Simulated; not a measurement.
Ba:
```yaml
crystal:
  lattice:
    - [3.44641, -2.44627, 0.00000]
    - [3.44641, 2.44627, 0.00000]
    - [0.00000, 0.00000, 6.90188]
  atoms:
    - { symbol: Ba, position: [0.75010, 0.24990, 0.25000] }
    - { symbol: Ba, position: [0.24990, 0.75010, 0.75000] }
```

Relaxed with PBEsol. Special points in fractions of this cell's reciprocal vectors: Γ (0.000, 0.000, 0.000); Y (0.500, 0.500, 0.000); F0 (0.376, 0.624, 0.000); Δ0 (-0.376, 0.376, 0.000); Z (0.000, 0.000, 0.500); B0 (-0.376, 0.376, 0.500); G0 (0.376, 0.624, 0.500); T (0.500, 0.500, 0.500); S (0.000, 0.500, 0.000); R (0.000, 0.500, 0.500).

Task: List the band energies nearest the Fermi level at these points for DFT-PBEsol with PAW potentials.

Result: In eV from the Fermi level; about four levels below and three above (degenerate sets whole), none deeper than 8.9 eV; points with the same levels are listed once.

| k | below | above |
|---|---|---|
| Γ | -2.77 -0.93 | 0.68 1.52 1.92 |
| Y | -0.93 -0.62 -0.62 | 0.68 1.53 3.48 |
| F0 | -0.30 -0.29 -0.29 | 0.55 1.15 2.94 |
| Z | -1.68 -1.68 | 1.18 1.18 1.20 1.20 |
| B0 | – | 0.32 0.32 0.33 0.33 |
| T | -0.25 -0.25 | 0.22 0.22 1.87 1.87 |
| S | -0.37 -0.37 | 0.52 0.53 0.95 0.95 |
| R | -0.93 -0.93 | 0.70 0.70 1.51 1.51 |

Space group I4/mmm (nearly bcc (W type)). The cell lies within 0.08 Å of space group Im-3m (bcc (W type)), so the lower symmetry may be a remainder of the relaxation. The PBEsol relaxation kept the symmetry of its start. Point labels and valley counts follow the cell and symmetry of the run, lower than the named group. Scalar-relativistic: spin–orbit coupling is off unless named, which matters more the heavier the elements.

Potentials: the later of the program's two PAW sets.
